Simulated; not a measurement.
Property card for GaN

GaN:
```
CELL_PARAMETERS angstrom
      2.70215     0.00000     0.00000
      0.00000     2.70215     0.00000
      0.00000     0.00000     2.70215
ATOMIC_POSITIONS crystal
  Ga 0.00000 0.00000 0.00000
  N  0.50000 0.50000 0.50000
```

Space group Pm-3m (No. 221), CsCl type; conventional cell a = b = c = 2.7021 Å, α = β = γ = 90.00°.

Method: DFT-PBEsol with PAW potentials. The cell and atoms are relaxed at this level. Other levels are named where they apply.

**Cell and energy**

Volume per atom: 9.87 Å³
Density: 7.05 g/cm³
Formation energy from the elements (no fitted shifts): 1.02 eV/atom

**Electronic structure**

- Electronic character: metallic (no gap)
- Density of states at the Fermi level: 0.60 states/eV per atom (mean over ±0.08 eV)
- Gap with spin–orbit coupling: none (metallic)

**Mechanics**

Bulk modulus (Birch–Murnaghan fit): 170 GPa
Pressure derivative B′: 4.6
Elastic constants (relaxed ions, GPa): C11 = 310, C12 = 99.0, C44 = -73.9
Mechanical stability: unstable (C has a negative eigenvalue)

**Phonons**

- Zone-centre stability: unstable, softest mode 257i cm⁻¹

A made-up cell: these elements were put on the sites of a structure type; neither database checked (COD, Materials Project) lists it. It is not the phase usual at ambient conditions (space group No. 186, 216). The cell was relaxed with PBEsol under the symmetry of its start. As this level gives no gap, shear constants depend on the k-mesh and smearing (Fermi–Dirac, 0.1 eV here). As this level gives no gap, phonon frequencies hold no LO–TO term and depend on the k-mesh and smearing (Fermi–Dirac, 0.1 eV here). The references are the lowest solids computed at this level, not always the standard phases (solids in place of the gases). Scalar-relativistic: spin–orbit coupling is off unless named, which matters more the heavier the elements.

Potentials: the later of the program's two PAW sets.
